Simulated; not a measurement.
A sheet of SrTi2O5 (perovskite (001) sheet AB2X5, P4/mmm in the vacuum cell, 8 atoms) under equal strain ε along x and y, atoms relaxed, r²SCAN+D4 (plane waves, PAW). Strained cells keep size and symmetry, so buckling is not allowed; words on stability below refer to the unstrained layer.

```
ε (%)  tension xx (N/m)  gap on the k-mesh (eV)
-----  ----------------  ----------------------
-4               -17.27                    1.69
-2                    ?                       ?
0                  0.00                    1.55
2                  6.22                    1.50
4                 11.11                    1.44
```

**Question.** Fit the shown tensions and predict the withheld one.

**Answer.** A parabola gives σ = -0.05 + 354.4ε + (-1901)ε² N/m, whose slope estimates C11 + C12. At ε = -0.02 that is -7.90 N/m. The run itself gave -7.82 N/m.

**Question.** Do the same for the gap, with a straight line.

**Answer.** E_g = 1.56 + (-3.11)ε eV gives 1.62 eV. The run gave 1.61 eV.

The layer was typed in or built on a layer type; whether it exists free-standing was not checked. Symmetry was held in the r²SCAN+D4 relaxation; its stability against distortions is not shown here. The run is not spin-polarised. Scalar-relativistic: spin–orbit coupling is off unless named, which matters more the heavier the elements.

Potentials: the later of the program's two PAW sets.
